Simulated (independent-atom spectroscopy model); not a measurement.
**Microprobe k-ratios of LuSeO₃F**

Material: LuSeO₃F, density 5.506 g/cm³ (from a DFT-relaxed cell). k-ratios are calculated against notional pure-element standards by Monte Carlo with 8000 tracks; absorption is included, secondary fluorescence is not, and H to Be give no line. Absorption of lines under 1 keV comes from tables that are poor there, so their k-ratios are uncertain by tens of per cent; lines near an edge of the matrix are ill-defined too.

Beam 25 keV at normal incidence, take-off angle 40°.

```csv
line,mass share (%),k-ratio,k / mass fraction,escaping fraction,mean depth (nm)
Lu Lα,54.5,0.496,0.91,0.94,610
Se Lα,24.6,0.189,0.77,0.42,780
O Kα,15.0,0.0472,0.32,0.10,810
F Kα,5.9,0.0165,0.28,0.12,810
```

Run: 0.72 s of CPU time on 1 thread of Intel(R) Xeon(R) Processor @ 2.60GHz (shared host), peak memory 0.87 GiB. The time includes the standards where they had not yet been cached.
